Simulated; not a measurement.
Cu3Se2:
```xyz
10
Lattice="6.3874 0.0000 0.0000 0.0000 6.3874 0.0000 0.0000 0.0000 4.3761" Properties=species:S:1:pos:R:3 pbc="T T T"
Cu     3.1937     3.1937     0.0000
Cu     0.0000     0.0000     0.0000
Cu     0.9305     4.1242     3.3298
Cu     4.1242     5.4569     1.0463
Cu     5.4569     2.2632     3.3298
Cu     2.2632     0.9305     1.0463
Se     1.7247     4.9184     1.1611
Se     4.9184     4.6628     3.2150
Se     4.6628     1.4691     1.1611
Se     1.4691     1.7247     3.2150
```

Relaxed with PBE. Special points in fractions of this cell's reciprocal vectors: Γ (0.000, 0.000, 0.000); X (0.000, 0.500, 0.000); M (0.500, 0.500, 0.000); Z (0.000, 0.000, 0.500); R (0.000, 0.500, 0.500); A (0.500, 0.500, 0.500).

### Question
List the band energies nearest the Fermi level at these points for the unnamed program at the PBE level (PAW).

### Answer
In eV from the Fermi level; about four levels below and three above (degenerate sets whole), none deeper than 8.9 eV; points with the same levels are listed once.

| k | below | above |
|---|---|---|
| Γ | -0.94 -0.74 -0.74 -0.59 | 0.19 0.50 0.62 0.62 |
| X | -0.29 -0.29 0.00 0.00 | 2.23 2.23 2.98 2.98 |
| M | -0.73 -0.73 -0.22 -0.22 | 2.97 2.97 3.22 3.22 |
| Z | -1.45 -1.45 -1.17 -0.24 -0.24 | 3.17 3.61 4.73 |
| R | -1.40 -1.40 -0.88 -0.88 | 0.01 0.01 3.21 3.21 |
| A | -0.94 -0.94 -0.84 -0.84 | 0.11 0.11 1.74 1.74 |

Space group P-42_1m. The workflow started from a Materials Project entry (that database holds measured and hypothetical structures alike); the Crystallography Open Database files this formula in space group No. 113, but the cells were not matched. Its standing as an ambient phase is unchecked. The PBE relaxation kept the symmetry of its start; its stability against distortions is not shown here. The run is not spin-polarised. Spin–orbit coupling is left out wherever it is not named.

Potentials: the later of the program's two PAW sets.
